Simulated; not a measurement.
**V2OTe2 as a free-standing sheet: computed properties**

V$_{2}$OTe$_{2}$:
```
V2OTe2
1.0
    3.92798     0.00000     0.00000
    0.00000     3.92798     0.00000
    0.00000     0.00000    34.00000
O V Te
1 2 2
Direct
  0.00000   0.00000   0.50000
  0.50000   0.00000   0.50000
  0.00000   0.50000   0.50000
  0.50000   0.50000   0.55816
  0.50000   0.50000   0.44184
```
The run is spin-polarised; directions of the spins, atom by atom: 0 ↑ ↓ 0 0.
Free-standing layer in the xy plane with vacuum along z and no interaction between images.

Method: plane-wave PAW PBE. Lattice and atoms are relaxed at this level; other levels are named.

Structure:

| Quantity | Value |
|---|---|
| In-plane lattice | a = 3.928 Å |
| Distance between the outermost nuclei | 3.95 Å |

Electronic structure:

| Quantity | Result |
|---|---|
| Electronic character | metallic |
| Work function | 4.68 eV |

Magnetism:

| Property | Result |
|---|---|
| Magnetic order | antiferromagnetic |
| Net moment | 0.00 μB per atom |

Space group P4/mmm (V2Se2O-type). The layer was typed in or built on a layer type; whether it exists free-standing was not checked. The PBE relaxation kept the symmetry of its start, as lowered by the spin order; its stability against distortions is not shown here. The final state is antiferromagnetic, chosen from 3 collinear starts compared on coarse meshes (ties went to the first, and starts can fall back to one state), not a proven ground state. No Hubbard U is applied. The compound may be a true metal, but semilocal functionals without U, or a wrong spin order, can also close a gap. Spin–orbit coupling is left out wherever it is not named.

Potentials: the later of the program's two PAW sets.
